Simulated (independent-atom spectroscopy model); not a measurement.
# X-ray reflectivity of Au / SiO₂

Simulated: specular X-ray reflectivity by Parratt recursion with Névot-Croce roughness and Henke factors; no beam divergence or background; θ is the grazing angle of incidence, not 2θ. Photon energy 10000 eV; layers from the top.

| layer | density (g/cm³) | thickness (nm) | roughness of its top (nm) |
| --- | --- | --- | --- |
| Au | 18.81 | 25 | 0.35 |
| SiO₂ | 2.2 | substrate | 0.15 |

```
θ (°)  log₁₀ R
 0.08    -0.01
 0.11    -0.02
 0.14    -0.02
 0.17    -0.03
  0.2    -0.03
 0.23    -0.04
 0.26    -0.05
 0.29    -0.06
 0.32    -0.07
 0.35    -0.09
 0.38    -0.11
 0.41    -0.17
 0.44    -0.36
 0.47    -0.68
  0.5    -0.89
 0.53    -1.33
 0.56    -1.04
 0.59    -1.47
 0.62    -1.91
 0.65    -1.41
 0.68    -1.57
 0.71    -2.44
 0.74    -2.02
 0.77    -1.72
  0.8    -1.99
 0.83    -3.01
 0.86    -2.32
 0.89    -2.02
 0.92    -2.24
 0.95    -3.25
 0.98    -2.74
 1.01    -2.30
 1.04    -2.40
 1.07    -3.14
  1.1    -3.35
 1.13    -2.61
 1.16    -2.56
 1.19    -3.00
 1.22    -4.51
 1.25    -3.02
```

The reflectivity stays below one half from 0.44° on. Away from its ends the grid shows 7 minima deeper than 0.02 in log₁₀ R, and log₁₀ R is -3.0 at 1.25°.
